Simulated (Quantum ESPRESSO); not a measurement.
```
CELL_PARAMETERS angstrom
      0.00000     4.22133     4.22133
      4.22133     0.00000     4.22133
      4.22133     4.22133     0.00000
ATOMIC_POSITIONS crystal
  Rb 0.75000 0.75000 0.75000
  Rb 0.25000 0.25000 0.25000
  Ge 0.00000 0.00000 0.00000
  F  0.78545 0.78545 0.21455
  F  0.21455 0.21455 0.78545
  F  0.21455 0.78545 0.78545
  F  0.78545 0.21455 0.21455
  F  0.78545 0.21455 0.78545
  F  0.21455 0.78545 0.21455
```
The geometry is a computed Materials Project entry, not a measured one. It is Rb2GeF6 in Fm-3m; whether this form has been observed was not checked. Stability against distortions was not tested. Forces on the atoms reach 0.40 eV/Å at this level.

With PBE (a modified build of Quantum ESPRESSO; gradients by PAW reconstruction on its ground state; JTH PAW datasets, 22.5 Ha):

| quantity | PBE |
|---|---|
| Vzz F (a.u.) | 1.326 |

Cores are frozen. Against all-electron runs on small test molecules, this scheme's |Vzz| missed by −6 to +4 % (−29 % in KF) on F.

What does the LDA, on its own JTH datasets and the same geometry, give?


```json
[
 {"quantity": "Vzz F (a.u.)", "LDA": "1.300", "LDA − PBE": "-0.026"}
]
```
